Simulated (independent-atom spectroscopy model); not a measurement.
Calculated thin-foil intensities (RBEB ionisation, xraylib yields and rates) for an ideal detector. Only a fixed set of main lines is modelled (Kα, Kβ; from Sc Lℓ, Lη, Lα, Lβ1-4,6,15, Lγ1-3; from Gd Mα and Mβ, which are rough), and Siegbahn partners within 80 eV are merged at their weighted mean. Lines under 0.5 % are left out. Conditions: 120 keV beam, spectrum up to 40 keV.

Q: Every element of the compound shows at least one peak. Which elements are present, and in what ratio?

```
energy (keV)  relative intensity
       0.395                 9.7
       0.401                 3.4
       0.452                23.6
       0.458                 8.7
       0.529                 3.2
       0.957                 1.7
       0.984                0.70
       1.098                32.6
       1.125                14.8
       1.193                 1.8
       4.509               100.0
       4.932                13.0
       9.243                26.9
      10.263                 3.8
```

In this model the signal per atom, relative to the largest, is 1.00 for the peak at 4.509, 0.977 for the peak at 1.098.

A: Ti₃Ga. Assignments: 0.395 Ti Lℓ, 0.401 Ti Lη, 0.452 Ti Lα1,2, 0.458 Ti Lβ1, 0.529 Ti Lβ3,4, 0.957 Ga Lℓ, 0.984 Ga Lη, 1.098 Ga Lα1,2, 1.125 Ga Lβ1, 1.193 Ga Lβ3,4, 4.509 Ti Kα1,2, 4.932 Ti Kβ1,3, 9.243 Ga Kα1,2, 10.263 Ga Kβ1,3. Intensity over signal per atom gives Ti 100.0/1.00 ≈ 100, Ga 32.6/0.977 ≈ 33, in the ratio 3 : 1.
